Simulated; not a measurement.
A geometry of Ru away from equilibrium: step 9 of the relaxation of a generated cell, Ru placed in the AFLOW prototype A_hP4_194_f (as in C). These are PBEsol (plane waves to 420 eV, PAW, scalar-relativistic) values and carry that method's errors. Γ-centred k-mesh 11×11×6 on the run's cell (coarser than for final values), Fermi–Dirac smearing 0.05 eV.

```xyz
4
Lattice="3.7146 0.0000 0.0000 -1.8573 3.2169 0.0000 0.0000 0.0000 6.4486" Properties=species:S:1:pos:R:3 pbc="T T T"
Ru     0.0000     2.1446     0.4253
Ru     1.8573     1.0723     3.6496
Ru     1.8573     1.0723     6.0233
Ru     0.0000     2.1446     2.7990
```

Question: Which atoms carry the largest force, and which way does it point?

Answer: 0.01 eV/Å, on Ru1, Ru2, Ru3, Ru4 (atoms numbered as listed); on Ru2 its components are (0.00, 0.00, 0.01).

Question: What is the pressure?

Answer: +3.0 GPa, compression positive.

Question: How far above the relaxed end point is this geometry?

Answer: 0.01 eV/atom; the path ends in P6₃/mmc (No. 194) (AFLOW prototype A_hP4_194_f (as in C)).

No spin polarisation in the result.

The run could not lose the symmetry of its start: the end is stationary, and may be a saddle point rather than a minimum.

The end of the path is a generated cell of Ru: the first start was made by placing the elements on the sites of a structure type, and the end was not matched to a known phase here, so it may be hypothetical. A known form of Ru has the same space group but another cell.
